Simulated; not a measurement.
Starting cell, HgS (cinnabar type, space group P3_221):

```
CELL_PARAMETERS angstrom
      4.46674     0.00000     0.00000
     -2.23337     3.86831     0.00000
      0.00000     0.00000     9.75908
ATOMIC_POSITIONS crystal
  Hg 0.76948 0.00000 0.66667
  Hg 0.00000 0.76948 0.33333
  Hg 0.23052 0.23052 0.00000
  S  0.44666 0.00000 0.16667
  S  0.00000 0.44666 0.83333
  S  0.55334 0.55334 0.50000
```

In this cell atom 4 (S, nearest neighbour Hg at 2.373 Å; its periodic images, 4.5 Å or more away, move with it) is moved by u·(1.000, 0.000, 0.000) + v·(0.000, 0.000, 1.000); the rest is frozen.

Calculation: PBE (plane waves to 420 eV, PAW, scalar-relativistic). k mesh 7×7×3 (Γ-centred), Fermi-Dirac smearing 0.05 eV. Energies are smeared free energies. Points where atoms come too close for the PAW data are left out (x in tables, blank in figures). HgS was relaxed with its symmetry unable to fall. Spin-orbit coupling is left out, though Hg is heavy. The PAW data are the program's earlier set. The relaxed volume of HgS is well above the measured one; the method has no dispersion term. ΔE is measured from the undisplaced structure. Axes are in Å.

| ΔE (meV/cell) | u = -0.590 | u = -0.295 | u = 0.000 | u = 0.295 | u = 0.590 |
|---|---|---|---|---|---|
| v = -0.590 | x | 4243 | 1693 | (withheld) | 1357 |
| v = -0.295 | 3734 | 1349 | 417 | (withheld) | 1054 |
| v = 0.000 | 1895 | 438 | 0 | 307 | 952 |
| v = 0.295 | 3734 | 1349 | 417 | (withheld) | 1054 |
| v = 0.590 | x | 4243 | 1693 | (withheld) | 1357 |

Q: What belongs in the gaps?

A: 
- v = -0.590, u = 0.295: 1071
- v = -0.295, u = 0.295: 499
- v = 0.295, u = 0.295: 499
- v = 0.590, u = 0.295: 1071

(For displaced atoms, the force is minus the slope of the energy, and its curvature is a force constant, which sets phonon frequencies.)
